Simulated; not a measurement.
Crystals of one structure type (rock salt), relaxed and computed with PBE in a plane-wave PAW code.

```tsv
crystal	a (Å)	ΔH_f (eV/atom)	B₀ by P(V) fit (GPa)
ZrRu	5.356	0.05	140
NbRu	?	?	?
MoRu	5.101	0.88	214
TaRu	5.206	0.34	200
```

Complete the blanks.


- NbRu, a (Å): 5.195
- NbRu, ΔH_f (eV/atom): 0.37
- NbRu, B₀ by P(V) fit (GPa): 188

Typed or built starts, not in the databases checked: ZrRu, rock salt; NbRu, rock salt; MoRu, rock salt; TaRu, rock salt. All cells were relaxed under the symmetry of their starts (and spin orders); stability against distortions was not tested throughout. Rows with no word on spin ran without spin polarisation. Scalar-relativistic: spin–orbit coupling is off unless named, which matters more the heavier the elements.

Potentials: the earlier of the program's two PAW sets.

Formation energies count from the lowest solids of the elements computed at the same level, not from gases.
